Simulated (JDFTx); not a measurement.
An input for a modified build of JDFTx (CaI2(0001), vacuum; bohr, hartree) and the course of its log:

```
lattice \
  8.5585128700 -4.2792564255 0.0000000000 \
  0.0000000000 7.4118895697 0.0000000000 \
  0.0000000000 0.0000000000 50.4556875275
coords-type Lattice
ion Ca 0.0000000000 0.0000000000 -0.1350155430 1
ion Ca 0.0000000000 0.0000000000 0.1350155430 1
ion I 0.3333333330 0.6666666670 -0.2009841370 1
ion I 0.6666666670 0.3333333330 -0.0690469490 0
ion I 0.3333333330 0.6666666670 0.0690469490 0
ion I 0.6666666670 0.3333333330 0.2009841370 1
ion-species pseudo/ca_pbe_v1.upf
ion-species pseudo/i_pbe_v1.upf
elec-cutoff 20 100
elec-ex-corr gga-PBE
coulomb-interaction Slab 001
coulomb-truncation-embed 0 0 0
kpoint-folding 6 6 1
elec-smearing Fermi 0.003
lcao-params 10
elec-n-bands 30
converge-empty-states yes
electronic-scf nIterations 100 energyDiffThreshold 1e-07
ionic-minimize nIterations 10 energyDiffThreshold 1e-5 knormThreshold 4e-4
dump-name vac.$VAR
dump End State Ecomponents EigStats BandEigs Forces ElecDensity IonicPositions Fillings Kpoints Dtot
```

```
	FillingsUpdate:  mu: -0.219887519  nElectrons: 48.000000
SCF: Cycle:  0   F: -120.737888956197295   dF: +1.162e-02   |Residual|: 1.316e-01   |deigs|: 6.231e-03
	FillingsUpdate:  mu: -0.220655127  nElectrons: 48.000000
SCF: Cycle:  1   F: -120.811369352757353   dF: -7.348e-02   |Residual|: 6.218e-02   |deigs|: 4.421e-03
	FillingsUpdate:  mu: -0.219222068  nElectrons: 48.000000
SCF: Cycle:  2   F: -120.845660779856459   dF: -3.429e-02   |Residual|: 2.182e-02   |deigs|: 4.181e-03
	FillingsUpdate:  mu: -0.215960444  nElectrons: 48.000000
SCF: Cycle:  3   F: -120.845990316010230   dF: -3.295e-04   |Residual|: 1.004e-02   |deigs|: 3.740e-03
	FillingsUpdate:  mu: -0.214482450  nElectrons: 48.000000
SCF: Cycle:  4   F: -120.847127388717595   dF: -1.137e-03   |Residual|: 5.868e-03   |deigs|: 1.594e-03
	FillingsUpdate:  mu: -0.212252797  nElectrons: 48.000000
SCF: Cycle:  5   F: -120.847467706302496   dF: -3.403e-04   |Residual|: 3.346e-03   |deigs|: 2.311e-03
	FillingsUpdate:  mu: -0.210797226  nElectrons: 48.000000
SCF: Cycle:  6   F: -120.847494125143953   dF: -2.642e-05   |Residual|: 3.999e-03   |deigs|: 1.507e-03
	FillingsUpdate:  mu: -0.206333851  nElectrons: 48.000000
SCF: Cycle:  7   F: -120.847789487371699   dF: -2.954e-04   |Residual|: 2.948e-03   |deigs|: 4.335e-03
	FillingsUpdate:  mu: -0.200000000  nElectrons: 48.000000
SCF: Cycle:  8   F: -120.847985551954224   dF: -1.961e-04   |Residual|: 2.412e-03   |deigs|: 3.947e-03
	FillingsUpdate:  mu: -0.198953279  nElectrons: 48.000000
SCF: Cycle:  9   F: -120.848060078949146   dF: -7.453e-05   |Residual|: 2.026e-03   |deigs|: 3.623e-03
	FillingsUpdate:  mu: -0.193163467  nElectrons: 48.000000
SCF: Cycle: 10   F: -120.848086319893639   dF: -2.624e-05   |Residual|: 2.172e-03   |deigs|: 5.672e-03
	FillingsUpdate:  mu: -0.191709618  nElectrons: 48.000000
SCF: Cycle: 11   F: -120.848098308238832   dF: -1.199e-05   |Residual|: 1.446e-03   |deigs|: 1.454e-03
	FillingsUpdate:  mu: -0.185493230  nElectrons: 48.000000
SCF: Cycle: 12   F: -120.848105025441427   dF: -6.717e-06   |Residual|: 1.217e-03   |deigs|: 6.253e-03
	FillingsUpdate:  mu: -0.178829517  nElectrons: 48.000000
SCF: Cycle: 13   F: -120.848106429959003   dF: -1.405e-06   |Residual|: 8.266e-04   |deigs|: 6.695e-03
	FillingsUpdate:  mu: -0.176195425  nElectrons: 48.000000
SCF: Cycle: 14   F: -120.848109264986974   dF: -2.835e-06   |Residual|: 4.746e-04   |deigs|: 2.620e-03
	FillingsUpdate:  mu: -0.175664146  nElectrons: 48.000000
SCF: Cycle: 15   F: -120.848110917072816   dF: -1.652e-06   |Residual|: 2.860e-04   |deigs|: 5.313e-04
	FillingsUpdate:  mu: -0.175120421  nElectrons: 48.000000
SCF: Cycle: 16   F: -120.848111345605318   dF: -4.285e-07   |Residual|: 1.405e-04   |deigs|: 5.344e-04
	FillingsUpdate:  mu: -0.175014466  nElectrons: 48.000000
SCF: Cycle: 17   F: -120.848111511393142   dF: -1.658e-07   |Residual|: 8.797e-05   |deigs|: 1.118e-04
	FillingsUpdate:  mu: -0.174996040  nElectrons: 48.000000
SCF: Cycle: 18   F: -120.848111674348047   dF: -1.630e-07   |Residual|: 4.092e-05   |deigs|: 2.014e-05
	FillingsUpdate:  mu: -0.175006296  nElectrons: 48.000000
SCF: Cycle: 19   F: -120.848111753659623   dF: -7.931e-08   |Residual|: 2.727e-05   |deigs|: 1.225e-05
	FillingsUpdate:  mu: -0.175010642  nElectrons: 48.000000
SCF: Cycle: 20   F: -120.848111838131132   dF: -8.447e-08   |Residual|: 1.221e-05   |deigs|: 6.019e-06
SCF: Converged (|Delta E|<1.000000e-07 for 2 iters).
IonicMinimize: Iter:   0  F: -120.848111838131132  |grad|_K:  2.086e-04
IonicMinimize: Converged (|grad|_K<4.000000e-04).
```

This run gave no converged result. The electrons converged at the last geometry, but the relaxation ended without meeting its force or energy threshold; the structure isn't a minimum.
